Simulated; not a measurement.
ZnInGaO₄ in space group R3m (No. 160; Pearson symbol hR7) under volume change, HSE06 (plane waves, PAW), shape and atoms relaxed at each volume. The cell is an ordered model, with Zn and Ga in separate layers; in the real crystal they share the same sites at random.

```
V (Å³/atom)  E − E(relaxed) (meV/atom)  P (GPa)  gap on the k-mesh (eV)
-----------  -------------------------  -------  ----------------------
10.607                            62.7    20.86                    3.50
10.957                            26.3    12.74                    3.34
11.306                             6.2     5.84                    3.19
11.656                             0.0    -0.01                    3.03
12.006                             5.6    -4.99                    2.89
12.355                            21.2    -9.21                    2.75
12.705                            45.3   -12.80                    2.62
```

Problem. What does a third-order Birch–Murnaghan fit give for V₀, B₀ and B′?

Solution. V₀ = 11.66 Å³/atom, B₀ = 180 GPa, B′ = 4.4.

Problem. How does the gap respond to pressure near equilibrium?

Solution. dE_g/d ln V ≈ -4.9 eV, so dE_g/dP = −(dE_g/d ln V)/B₀ ≈ 27 meV/GPa (for the gap sampled on this mesh).

The cell was relaxed with HSE06 under the symmetry of its start. Spin–orbit coupling is left out wherever it is not named.

Potentials: the later of the program's two PAW sets.
